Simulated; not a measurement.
V2Cu2O7:
```
CELL_PARAMETERS angstrom
      3.16503    10.18998     0.00000
     -3.16503    10.18998     0.00000
     -3.16502     0.00000     4.35076
ATOMIC_POSITIONS crystal
  V  0.78040 0.37024 0.19275
  V  0.18701 0.16235 0.80725
  V  0.83765 0.81299 0.30725
  V  0.62976 0.21960 0.69275
  Cu 0.29660 0.78114 0.25732
  Cu 0.71155 0.71072 0.74268
  Cu 0.28928 0.28845 0.24268
  Cu 0.21886 0.70340 0.75732
  O  0.90059 0.34941 0.50000
  O  0.65059 0.09941 0.00000
  O  0.02014 0.05346 0.30017
  O  0.39636 0.03003 0.69982
  O  0.96997 0.60364 0.19982
  O  0.94654 0.97986 0.80017
  O  0.48263 0.55218 0.11401
  O  0.08381 0.38138 0.88599
  O  0.61862 0.91619 0.38599
  O  0.44782 0.51737 0.61401
  O  0.47622 0.27393 0.39641
  O  0.07966 0.67019 0.60359
  O  0.32981 0.92034 0.10359
  O  0.72607 0.52378 0.89641
```
The run started spin-polarised and ended antiferromagnetic, with no net moment.

Relaxed with PBEsol. Special points in fractions of this cell's reciprocal vectors: Γ (0.000, 0.000, 0.000); Y (0.500, 0.500, 0.000); M (0.500, 0.500, 0.500); A (0.000, 0.000, 0.500).

Q: List the band energies nearest the valence-band maximum at these points for the unnamed program at the PBEsol level (PAW).

A: In eV from the valence-band maximum, which lies at (0.000, 0.500, 0.000), not at one of these points; about four levels below and three above (degenerate sets whole), none deeper than 8.9 eV; points with the same levels are listed once.

| k | below | above |
|---|---|---|
| Γ ↑ | -0.82 -0.74 -0.61 -0.30 | 0.36 0.51 1.74 |
| Y ↑ | -0.80 -0.78 -0.60 -0.35 | 0.40 0.54 1.88 1.88 |
| M ↑ | -0.60 -0.60 -0.41 -0.41 | 0.45 0.45 2.08 2.08 |
| A ↑ | -0.58 -0.58 -0.40 -0.40 | 0.46 0.46 2.06 2.06 |

Space group Fdd2. The workflow started from a Materials Project entry (that database holds measured and hypothetical structures alike); the Crystallography Open Database files this formula in space group No. 43, but the cells were not matched. Whether it is the stable phase at ambient conditions was not checked. The PBEsol relaxation kept the symmetry of its start, as lowered by the spin order; whether a distortion lowers the energy is not shown. Magnetic state: antiferromagnetic, chosen from 2 collinear starts compared on coarse meshes (ties went to the first, and starts can fall back to one state), not a proven ground state. No Hubbard U is applied. Point labels and valley counts follow the cell and symmetry of the run, lower than the named group.

Potentials: the later of the program's two PAW sets.
